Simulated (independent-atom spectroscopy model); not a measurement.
NaZnAsH₄O₆: X-ray fluorescence

Material: NaZnAsH₄O₆, density 3.077 g/cm³ (from a DFT-relaxed cell). Calculated with the Sherman equation for a thick sample under monochromatic light: primary fluorescence only, ideal detector. Only a fixed set of main lines is modelled (Kα, Kβ; from Sc Lℓ, Lη, Lα, Lβ1-4,6,15, Lγ1-3; from Gd Mα and Mβ, which are rough), and Siegbahn partners within 80 eV are merged at their weighted mean. Lines under 1 keV or 0.3 % are left out.

Conditions: 15 keV photons, incidence 60°, take-off 40° from the surface.

| energy (keV) | assignment | relative intensity | depth (μm) |
| --- | --- | --- | --- |
| 8.631 | Zn Kα1,2 | 87.8 | 29 |
| 9.572 | Zn Kβ1,3 | 13.7 | 33 |
| 10.532 | As Kα1,2 | 100.0 | 21 |
| 11.724 | As Kβ1,3 | 17.3 | 25 |
| 11.864 | As Kβ2 | 0.65 | 25 |

The depth is the 1/e sampling depth of each line in this geometry.

No peak is listed for Na, H, O: its lines are not excited, lie outside the range or fall under the cut.
